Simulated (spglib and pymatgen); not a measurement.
This cell was written in a non-standard basis with a shifted origin.

```xyz
8
Lattice="12.2905 -7.4434 1.2121 1.6133 7.5314 -5.0338 7.1013 3.2346 -1.2940" Properties=species:S:1:pos:R:3 pbc="T T T"
Ag     8.8324     4.6560    -4.6959
Ag    18.1249     0.6687    -3.4784
In    17.3182    -3.0970    -0.9616
In     8.0257     0.8903    -2.1790
Te    13.1452     2.3706    -2.4974
Te    16.1490    -1.0581    -2.5212
Te    13.9615     6.1447    -5.0601
Te    15.3402    -4.8703    -0.0133
```

Q: Reduce this cell to its standard setting and name the space group.

A: Tetragonal, point group -42m, Pearson symbol tI16, chalcopyrite structure; the primitive cell holds 8 atoms. Sites, in one of the equivalent choices of origin:

Space group I-42d (No. 122); a = b = 6.5063 Å, c = 12.8684 Å, α = β = γ = 90.00°

```tsv
atom	site	symmetry	x	y	z
In	4b	-4..	0.0000	0.0000	0.5000
Ag	4a	-4..	0.0000	0.0000	0.0000
Te	8d	.2.	0.2463	0.2500	0.1250
```

Structure: Materials Project mp-22386, relaxed with DFT. Analysis: spglib and pymatgen, 0.01 Å.
